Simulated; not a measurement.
A starting guess for Cu:

```yaml
crystal:
  lattice:
    - [0.00000, 1.80746, 1.80746]
    - [1.80746, 0.00000, 1.80746]
    - [1.80746, 1.80746, 0.00000]
  atoms:
    - { symbol: Cu, position: [0.00000, 0.00000, 0.00000] }
```

Question: What pressure does PBE in a plane-wave PAW code find here?

Answer: 1.9 GPa.

Question: Cell and atoms are relaxed under the start's symmetry. What changes?

Answer: The volume grows by 1.3 % and the energy changes by -1 meV/atom; space group Fm-3m. Structure at the end of this first relaxation, on a 16×16×16 k-mesh:
```yaml
crystal:
  lattice:
    - [0.00000, 1.81517, 1.81517]
    - [1.81517, 0.00000, 1.81517]
    - [1.81517, 1.81517, 0.00000]
  atoms:
    - { symbol: Cu, position: [0.00000, 0.00000, 0.00000] }
```

The cell was relaxed with PBE under the symmetry of its start. The run is not spin-polarised.

Potentials: the later of the program's two PAW sets.
